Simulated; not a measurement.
Magnetic orders of YCo$_{2}$B$_{2}$

Method: DFT r2SCAN, scalar-relativistic, plane waves, PAW.

```
Y Co B
1.0
    -1.78150    1.78150    4.66500
     1.78150   -1.78150    4.66500
     1.78150    1.78150   -4.66500
Y Co B
1 2 2
Direct
  0.00000 0.00000 0.00000
  0.75000 0.25000 0.50000
  0.25000 0.75000 0.50000
  0.37800 0.37800 0.00000
  0.62200 0.62200 0.00000
```

The plane-wave cutoff is 500 eV and the Γ-centred k-mesh is 14×14×14. The occupation rule is Gaussian smearing, 0.1 eV, the list of starting moments (μB, in atom order) is 0 4.5 4.5 0 0 and the check for lower electronic states after the SCF is off.

All runs keep this geometry, which isn't relaxed for the lowest state (largest force there 1.691 eV/Å, pressure -11.6 GPa) and needn't be a stable compound; relaxing each order can shift differences of a few meV. Site moments are spin moments in atom-centred spheres that scale with the neighbour distance. The states are those that the runs reached from these starts; a lower one can exist. No antiferromagnetic start is among these.

Starts tried: no spin; large parallel starting moments. Which state comes out lowest, and what are the moments?

All starts lose their moments; the cell is non-magnetic at this level.

```
                          start ends energy above lowest (meV/atom) site moments (μB) gap on mesh (eV) P (GPa)
                        no spin non-magnetic                            0.00     none over 0.05             metal    -11.6
large parallel starting moments non-magnetic                            0.00     none over 0.05             metal    -11.6
```

Cost: 2 runs of about 8.6 core-minutes in all, on Arm Neoverse V1 (shared hosts).